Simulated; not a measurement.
### Question
CoPdO₂ in space group R-3m (No. 166; Co on 3b, Pd on 3a, O on 6c) is relaxed with the unnamed program at the HSE06 level (PAW). What lattice parameters of the conventional cell result?

### Answer
a = 2.830 Å, c = 17.616 Å.

### Question
Give the free coordinates with the occupied sites.

### Answer
In one choice of origin and axes:

```json
[
 {"atom": "Co", "site": "3b", "symmetry": "-3m", "x": "0.0000", "y": "0.0000", "z": "0.5000"},
 {"atom": "Pd", "site": "3a", "symmetry": "-3m", "x": "0.0000", "y": "0.0000", "z": "0.0000"},
 {"atom": "O", "site": "6c", "symmetry": "3m", "x": "0.0000", "y": "0.0000", "z": "0.1127"}
]
```

### Question
Is it a metal or does it have a gap at this level?

### Answer
No gap at this level.

The HSE06 relaxation kept the symmetry of its start. The workflow began spin-polarised and lost its moments. The hybrid run found no gap, on a coarse k-mesh. Scalar-relativistic: spin–orbit coupling is off unless named, which matters more the heavier the elements.

Potentials: the earlier of the program's two PAW sets. The files were generated under PBE; for other functionals the program regenerates the frozen cores, and for LDA and PBEsol the local potential too.
